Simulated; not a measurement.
TaS2:
```yaml
crystal:
  lattice:
    - [1.64089, 0.94737, 11.47440]
    - [-1.64089, 0.94737, 11.47440]
    - [0.00000, -1.89473, 11.47440]
  atoms:
    - { symbol: Ta, position: [0.08272, 0.08272, 0.08272] }
    - { symbol: Ta, position: [0.91761, 0.91761, 0.91761] }
    - { symbol: S, position: [0.37135, 0.37135, 0.37135] }
    - { symbol: S, position: [0.53924, 0.53924, 0.53924] }
    - { symbol: S, position: [0.79413, 0.79413, 0.79413] }
    - { symbol: S, position: [0.62896, 0.62896, 0.62896] }
```

Relaxed with LDA. Special points in fractions of this cell's reciprocal vectors: Γ (0.000, 0.000, 0.000); T (0.500, 0.500, 0.500); H2 (0.829, 0.171, 0.500); H0 (0.500, -0.171, 0.171); L (0.500, 0.000, 0.000); S0 (0.336, -0.336, 0.000); S2 (0.664, 0.000, 0.336); F (0.500, 0.000, 0.500).

Question: List the band energies nearest the Fermi level at these points for plane-wave PAW LDA.

Answer: In eV from the Fermi level; about four levels below and three above (degenerate sets whole), none deeper than 8.9 eV; points with the same levels are listed once.

```csv
k,below,above
Γ,-1.36 -1.36 -0.49 -0.49 -0.30,0.15 0.18 0.18
T,-1.37 -1.37 -0.49 -0.49,0.18 0.18 0.97
H2,-3.47 -3.39 -2.59 -2.06,0.66 1.63 1.65
L,-1.75 -1.31 -1.01 -0.30,2.82 3.44 3.77
S0,-3.47 -3.37 -2.60 -2.06,0.67 1.63 1.69
F,-1.43 -1.21 -1.16 -0.35,2.82 3.45 3.79
```

Space group R3m. The workflow started from a Materials Project entry (that database holds measured and hypothetical structures alike); the Crystallography Open Database copy checked does not list it. It is not the 2H polytype, which is the stable phase at ambient conditions. Symmetry was held in the LDA relaxation; whether a distortion lowers the energy is not shown. The workflow began spin-polarised and lost its moments. A crystal of weakly bound layers computed without a dispersion correction: the cell and the soft elastic constants depend strongly on that. Spin–orbit coupling is left out wherever it is not named.

Potentials: the later of the program's two PAW sets.
